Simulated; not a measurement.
ZrCoF$_{6}$:
```cif
data_Co3F18Zr3
_chemical_formula_sum 'Co3 Zr3 F18'
_space_group_name_H-M_alt 'R-3 :H'
_space_group_IT_number 148
_space_group_name_Hall '-R 3'
_cell_length_a 5.46511
_cell_length_b 5.46511
_cell_length_c 13.88015
_cell_angle_alpha 90.000
_cell_angle_beta 90.000
_cell_angle_gamma 120.000
loop_
_atom_site_label
_atom_site_type_symbol
_atom_site_symmetry_multiplicity
_atom_site_Wyckoff_symbol
_atom_site_fract_x
_atom_site_fract_y
_atom_site_fract_z
_atom_site_occupancy
Co1 Co 3 a 0.00000 0.00000 0.00000 1
Zr1 Zr 3 b 0.00000 0.00000 0.50000 1
F1 F 18 f 0.00201 0.40896 0.25041 1
```
(The calculation used a cell of 8 atoms; values per cell refer to that cell.)
The run is spin-polarised, in the one order tried: ferromagnetic.

Relaxed at zero pressure with r²SCAN (plane waves, PAW).

Q: The volume is raised by 9 % and shape and atoms relax at that volume. What pressure results, and how do the axes share the change?

A: -0.5 GPa; a 4.5 %, b 4.5 %, c -0.2 %; the energy rises by 2 meV/atom.

Q: The gap sampled on the k-mesh is 1.83 eV before. And after?

A: 1.78 eV.

Q: Give the new structure.

A: 
Space group R-3, hexagonal axes (No. 148); a = b = 5.7113 Å, c = 13.8531 Å, α = β = 90.00°, γ = 120.00°

| atom | site | symmetry | x | y | z |
|---|---|---|---|---|---|
| Co | 3a | -3. | 0.0000 | 0.0000 | 0.0000 |
| Zr | 3b | -3. | 0.0000 | 0.0000 | 0.5000 |
| F | 18f | 1 | 0.2011 | 0.3360 | 0.0828 |

The phase is kept; no other phase was compared at this pressure.

The workflow started from an entry of the Crystallography Open Database (COD), which files this formula under 2 space groups. Whether it is the stable phase at ambient conditions was not checked. The r²SCAN relaxation kept the symmetry of its start; whether a distortion lowers the energy is not shown. The final state is ferromagnetic, the only order run, not a proven ground state. Other orbital occupations within this spin state were not tried. No Hubbard U is applied. Scalar-relativistic: spin–orbit coupling is off unless named, which matters more the heavier the elements.

Potentials: the later of the program's two PAW sets.
